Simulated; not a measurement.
NbN (space group P-6m2)

```xyz
2
Lattice="2.9529 0.0000 0.0000 -1.4764 2.5573 0.0000 0.0000 0.0000 2.8764" Properties=species:S:1:pos:R:3 pbc="T T T"
Nb     1.4764     0.8524     1.4382
N      0.0000     1.7049     0.0000
```

Grid over V/V₀ and (c/a)/(c/a)₀, subscript 0 meaning the relaxed cell; the conventional c axis lies along z; no internal relaxation.

All values below come from r2SCAN (plane waves to 500 eV, PAW, scalar-relativistic). k mesh 18×18×16 (Γ-centred), Fermi-Dirac smearing 0.05 eV. Stress and pressure are positive under compression. With partly filled bands, the response to shear is sensitive to the k mesh, so small differences along c/a are uncertain. NbN is run without spin polarisation. NbN was relaxed with its symmetry unable to fall. The last digit holds for this mesh only.

Changes of P (GPa) from the point V/V₀ = 1.000, (c/a)/(c/a)₀ = 1.000 when one coordinate moves alone (two changes are said to add if the coupling is within 5 % of the smaller one, nearly so within 20 %):

```json
[
 {"point": "V/V₀ = 1.000, (c/a)/(c/a)₀ = 0.920", "change": "3.78"},
 {"point": "V/V₀ = 1.000, (c/a)/(c/a)₀ = 0.947", "change": "2.16"},
 {"point": "V/V₀ = 1.000, (c/a)/(c/a)₀ = 0.973", "change": "0.92"},
 {"point": "V/V₀ = 0.960, (c/a)/(c/a)₀ = 1.000", "change": "14.78"},
 {"point": "V/V₀ = 0.973, (c/a)/(c/a)₀ = 1.000", "change": "9.50"},
 {"point": "V/V₀ = 0.987, (c/a)/(c/a)₀ = 1.000", "change": "4.58"},
 {"point": "V/V₀ = 1.013, (c/a)/(c/a)₀ = 1.000", "change": "-4.27"},
 {"point": "V/V₀ = 1.027, (c/a)/(c/a)₀ = 1.000", "change": "-8.26"},
 {"point": "V/V₀ = 1.040, (c/a)/(c/a)₀ = 1.000", "change": "-11.97"},
 {"point": "V/V₀ = 1.000, (c/a)/(c/a)₀ = 1.027", "change": "-0.64"},
 {"point": "V/V₀ = 1.000, (c/a)/(c/a)₀ = 1.053", "change": "-1.04"},
 {"point": "V/V₀ = 1.000, (c/a)/(c/a)₀ = 1.080", "change": "-1.25"}
]
```

Task: Do the two effects add at V/V₀ = 1.013, (c/a)/(c/a)₀ = 0.920? Give the computed change.

Result: The sum of the single changes is -4.27 + (3.78) = -0.49; the calculation gives -0.58, so they add (within 5 % of the smaller single change).

Task: What is the change at V/V₀ = 0.960, (c/a)/(c/a)₀ = 0.920, where both move, and how far is it from the sum?

Result: The sum of the single changes is 14.78 + (3.78) = 18.56; the calculation gives 18.86, so the coupling contributes 0.30 (under 20 % of the smaller single change, nearly additive).

(Under strain, the slope of the energy per volume gives the stress and its curvature an elastic modulus.)
